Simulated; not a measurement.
**ReSe2 and its competing phases**

The calculation used DFT PBE, scalar-relativistic, plane waves, PAW. All cells share a 420 eV cutoff and Γ-centred k meshes spaced about 0.3 Å⁻¹ or finer (0.25 for metals, 2π included). No spin polarisation.

Formation energies are uncorrected and refer to the elements' standard structures at the same level.

Temperature and zero-point effects are left out. Weakly bound directions are ill-defined at this level, which has no dispersion term (P6_3/mmc, P-1), and this can change margins and order among such cells. Spin–orbit coupling, which can matter for Re, is left out. The reference form of Se is held partly by dispersion forces, which this level lacks.

The competitors are the elements and 1 reference phase of this chemical system (from databases or known types: ReSe2), relaxed at the same level; other known phases may be missing.

The candidate was reached from: random cell.

```cif
data_structure
_symmetry_space_group_name_H-M 'P 1'
_symmetry_Int_Tables_number 1
_cell_length_a 3.4596
_cell_length_b 3.4596
_cell_length_c 14.6825
_cell_angle_alpha 90.000
_cell_angle_beta 90.000
_cell_angle_gamma 120.000
_cell_volume 152.19
loop_
_atom_site_label
_atom_site_type_symbol
_atom_site_fract_x
_atom_site_fract_y
_atom_site_fract_z
_atom_site_occupancy
Re1 Re 0.00000 0.00000 0.25000 1
Re2 Re 0.00000 0.00000 0.75000 1
Se1 Se 0.33333 0.66667 0.14500 1
Se2 Se 0.66667 0.33333 0.64499 1
Se3 Se 0.66667 0.33333 0.85501 1
Se4 Se 0.33333 0.66667 0.35501 1
```

Problem. Where does it stand against these competitors?

Solution. Not the lowest form: another structure of the same formula lies lower. Its formation energy is -0.095 eV/atom. The lowest competing phase at this composition is this:

```csv
phase,space group,source,share of atoms,ΔE_f (eV/atom)
ReSe2,P-1 (No. 2),Materials Project,1.0000,-0.402
```

The candidate lies 0.31 eV/atom above this phase. The candidate matches no cell in the subsets of the Crystallography Open Database and the Materials Project at hand. A phase this far over the hull is unlikely to be made.
